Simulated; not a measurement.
Gd:
```cif
data_Gd2
_chemical_formula_sum 'Gd2'
_space_group_name_H-M_alt 'P63/mmc'
_space_group_IT_number 194
_space_group_name_Hall '-P 6c 2c'
_cell_length_a 3.64020
_cell_length_b 3.64020
_cell_length_c 5.90843
_cell_angle_alpha 90.000
_cell_angle_beta 90.000
_cell_angle_gamma 120.000
loop_
_atom_site_label
_atom_site_type_symbol
_atom_site_symmetry_multiplicity
_atom_site_Wyckoff_symbol
_atom_site_fract_x
_atom_site_fract_y
_atom_site_fract_z
_atom_site_occupancy
Gd1 Gd 2 c 0.33333 0.66667 0.25000 1
```
The run is spin-polarised.

Relaxed at zero pressure with r²SCAN in a plane-wave PAW code.

Problem. The volume is raised by 9 % and shape and atoms relax at that volume. What pressure results, and how do the axes share the change?

Solution. -2.9 GPa; a 2.8 %, b 2.8 %, c 3.1 %; the energy rises by 29 meV/atom.

Problem. Give the new structure.

Solution. 
Space group P6₃/mmc (No. 194); a = 3.744 Å, b = 3.744 Å, c = 6.089 Å, α = 90.00°, β = 90.00°, γ = 120.00°

```
atom  site  symmetry       x       y       z
----  ----  --------  ------  ------  ------
Gd      2c      -6m2  0.3333  0.6667  0.2500
```

The phase is kept; no other phase was compared at this pressure.

Space group P6_3/mmc (hcp (Mg type)). Symmetry was held in the r²SCAN relaxation. The final state is ferromagnetic, chosen from 5 collinear starts compared on coarse meshes (ties went to the first, and starts can fall back to one state), not a proven ground state. Textbook magnetic order: ferromagnetic. Caveat: open 4f shells can settle in a state that is not the lowest. Other orbital occupations within this spin state were not tried. No Hubbard U is applied. Axis ratios of metals converge slowly with the k-mesh, so a and c are less sure than the volume. Scalar-relativistic: spin–orbit coupling is off unless named, which matters more the heavier the elements.

Potentials: the earlier of the program's two PAW sets. The files were generated under PBE; for other functionals the program regenerates the frozen cores, and for LDA and PBEsol the local potential too.
